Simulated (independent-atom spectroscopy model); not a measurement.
**HfZn₂: photoelectron survey**

Material: HfZn₂, density 10.474 g/cm³ (from a cell in the Crystallography Open Database). Simulated without chemical shifts from Dirac-Slater cross sections, dipole angular factors and TPP-2M paths; analyser transmission is flat. The TPP-2M gap parameter is set to 0, which shortens the paths if the solid is an insulator. Listed are full shells bound by more than 14 eV, with kinetic energy above 150 eV and area above 1 % of the strongest (a doublet is listed only if both partners pass the cuts on binding and kinetic energy, and then whole if its stronger partner passes 1 %); Auger lines and the 2s levels of N, O and F are left out, and shallow levels are bands in real solids.

Input settings:

```yaml
task: "xps"
elements: ["Hf", "Zn"]
counts: [1, 2]
density: 10.474   # g/cm^3
photon_energy: 1486.7   # eV
source_analyser_angle: 54.7   # deg
valence_electrons: 28
tpp_gap_parameter: 0.0   # eV
```

Conditions: photon energy 1486.7 eV, 54.7° between source and analyser.

| binding energy (eV) | assignment | relative intensity |
| --- | --- | --- |
| 14.2 | Hf 4f7/2 | 25.1 |
| 15.9 | Hf 4f5/2 | 19.8 |
| 29.9 | Hf 5p3/2 | 4.2 |
| 38.0 | Hf 5p1/2 | 1.9 |
| 64.2 | Hf 5s | 2.0 |
| 88.6 | Zn 3p3/2 | 21.7 |
| 91.4 | Zn 3p1/2 | 11.3 |
| 139.8 | Zn 3s | 11.9 |
| 211.5 | Hf 4d5/2 | 48.0 |
| 220.0 | Hf 4d3/2 | 33.0 |
| 380.7 | Hf 4p3/2 | 24.1 |
| 438.2 | Hf 4p1/2 | 9.7 |
| 538.0 | Hf 4s | 7.8 |
| 1021.8 | Zn 2p3/2 | 100.0 |
| 1044.9 | Zn 2p1/2 | 49.9 |
| 1196.2 | Zn 2s | 23.4 |

Question: How do the shares of the listed intensity compare with the atomic fractions?

Answer: Zn: 55.4 % of the intensity, 66.7 % of the atoms; Hf: 44.6 % of the intensity, 33.3 % of the atoms. Subshell cross sections and mean free paths differ from peak to peak.
